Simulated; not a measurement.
According to the unnamed program at the PBE level (PAW), LiIn in the cubic phase (Fd-3m; In on 8a, Li on 8b) relaxes to a = 6.903 Å. Against the elements it lies at -0.27 eV/atom, with no fitted shifts.

Electronic character: metallic (no gap).

An equation-of-state fit gives a bulk modulus of 330 kbar.

The workflow started from an entry of the Crystallography Open Database (COD). Its standing as an ambient phase is unchecked. Symmetry was held in the PBE relaxation; its stability against distortions is not shown here. The references are the lowest solids computed at this level, not always the standard phases. Scalar-relativistic: spin–orbit coupling is off unless named, which matters more the heavier the elements.

Potentials: the later of the program's two PAW sets.
